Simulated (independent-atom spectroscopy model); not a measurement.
Model calculation of the angle-resolved photoelectron peak ratio of a uniform film on a substrate, with effective attenuation lengths from TPP-2M inelastic mean free paths (nominal band gaps) corrected for elastic scattering by the single-scattering albedo, Dirac-Hartree-Slater cross sections, magic-angle geometry in the dipole approximation. Angles are from the surface normal. Film HfO₂ (8.52 g/cm³) on MgO (3.58 g/cm³), photon energy 5414.7 eV, peaks Hf 3d5/2 (film) and Mg 1s (substrate).

Attenuation lengths: 4.44 nm for the film peak in the film, 4.81 nm for the substrate peak in the film and 7.19 nm in the substrate.

**Question.** The model is R = R∞·[1 − exp(−d/(L_f cos θ))]/exp(−d/(L_s cos θ)), with L_f and L_s the lengths of the film and substrate peaks in the film, and R∞ = 1.616 the ratio of the two bulk signals. How thick is the film?

```tsv
emission angle (°)	film/substrate ratio
0	1.83
10	1.86
20	1.99
30	2.24
40	2.69
45	3.04
50	3.54
55	4.29
```

**Answer.** d = 3.5 nm. At normal emission 1 − exp(−d/L_f) = 0.546 and exp(−d/L_s) = 0.483, which gives R ≈ 1.83.
